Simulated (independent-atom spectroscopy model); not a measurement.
**Electron-excited X-ray lines of Li₅Co₂Ni₅O₁₂**

Material: Li₅Co₂Ni₅O₁₂, density 5.16 g/cm³ (from a DFT-relaxed cell). Calculated thin-foil intensities (RBEB ionisation, xraylib yields and rates) for an ideal detector. Only a fixed set of main lines is modelled (Kα, Kβ; from Sc Lℓ, Lη, Lα, Lβ1-4,6,15, Lγ1-3; from Gd Mα and Mβ, which are rough), and Siegbahn partners within 80 eV are merged at their weighted mean. Lines under 0.5 % are left out.

Input settings:

```yaml
task: "edx"
elements: ["Li", "Co", "Ni", "O"]
counts: [5, 2, 5, 12]
density: 5.16   # g/cm^3
beam_energy: 200.0   # keV
range_end: 40   # keV
```

Conditions: 200 keV beam, spectrum up to 40 keV.

| energy (keV) | assignment | relative intensity |
| --- | --- | --- |
| 0.525 | O Kα1,2 | 100.0 |
| 0.678 | Co Lℓ | 2.4 |
| 0.693 | Co Lη | 0.63 |
| 0.743 | Ni Lℓ | 5.5 |
| 0.760 | Ni Lη | 1.4 |
| 0.776 | Co Lα1,2 | 26.9 |
| 0.791 | Co Lβ1 | 7.7 |
| 0.851 | Ni Lα1,2 | 73.9 |
| 0.866 | Co Lβ3,4 | 1.5 |
| 0.868 | Ni Lβ1 | 20.3 |
| 0.940 | Ni Lβ3,4 | 3.9 |
| 6.925 | Co Kα1,2 | 32.4 |
| 7.472 | Ni Kα1,2 | 79.2 |
| 7.649 | Co Kβ1,3 | 4.4 |
| 8.265 | Ni Kβ1,3 | 10.7 |

Task: How do the shares of the listed intensity compare with the atomic fractions?

Result: Ni: 52.6 % of the intensity, 20.8 % of the atoms; O: 27.0 % of the intensity, 50.0 % of the atoms; Co: 20.5 % of the intensity, 8.3 % of the atoms. Ionisation cross sections and fluorescence yields differ from line to line. No peak is listed for Li (not excited, outside the range or under the cut).
